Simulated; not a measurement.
Task: BRh (NiAs type, space group No. 194) is relaxed with the unnamed program at the r²SCAN level (PAW). What lattice parameters of the conventional cell result?

Result: a = 3.359 Å, c = 4.133 Å.

Task: Is it a metal or does it have a gap at this level?

Result: No gap at this level.

Space group P6_3/mmc (NiAs type). The workflow started from a Materials Project entry (that database holds measured and hypothetical structures alike); the Crystallography Open Database copy checked does not list it. Whether it is the stable phase at ambient conditions was not checked. Symmetry was held in the r²SCAN relaxation; whether a distortion lowers the energy is not shown. No spin polarisation was allowed. Scalar-relativistic: spin–orbit coupling is off unless named, which matters more the heavier the elements.

Potentials: the later of the program's two PAW sets.
